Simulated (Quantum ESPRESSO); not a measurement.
**BaSrO$_{2}$ (changed cell): field gradients at the nuclei**

```
BaSrO2
1.0
    1.92969     1.11410     6.13185
   -1.92969     1.11410     6.13185
    0.00000    -2.22821     6.13185
Ba Sr O
1 1 2
Cartesian
  0.00000   0.00000   0.00000
  0.00000   0.00000   9.19777
  0.00000   0.00000  13.89501
  0.00000   0.00000   4.50053
```
The cell was made here from a computed Materials Project entry: strained by -2 % along the unique axis and by +1 % across it, atoms relaxed (PBE without dispersion, pw.x of a modified build of Quantum ESPRESSO, symmetry kept). The parent is BaSrO2 in R-3m; whether this form has been observed was not checked. Stability against distortions was not tested.

Principal values are ordered |Vxx| ≤ |Vyy| ≤ |Vzz|, η = (Vxx − Vyy)/Vzz, and C_Q = eQVzz/h is given by its size. Cores are frozen. Against all-electron runs on small test molecules, this scheme's |Vzz| missed by −2 to +6 % on O. Ba, Sr had no test against all-electron runs. Spin–orbit coupling is left out, a limit on Ba.

Quadrupole moments taken as inputs (sizes, barn, from the tables of PySCF and pymatgen): ¹³⁷Ba 0.245, ⁸⁷Sr 0.305, ¹⁷O 0.0256.

Q: What do the calculations give at each independent site (field gradients by the PAW reconstruction of the field gradient on a scalar-relativistic PBE ground state (Quantum ESPRESSO, JTH datasets), 22.5 Ha, k-mesh 7×7×7 through Γ)?

A: 
```
site            site symmetry  Vzz (a.u.)   η_Q   ∣C_Q∣ (MHz)
--------------  -------------  ----------  ----  ------------
Ba (atom 1)               -3m      -0.326  0.00  18.8 (¹³⁷Ba)
Sr (atom 2)               -3m       0.387  0.00   27.8 (⁸⁷Sr)
O (atoms 3, 4)             3m      -0.026  0.00    0.15 (¹⁷O)
```
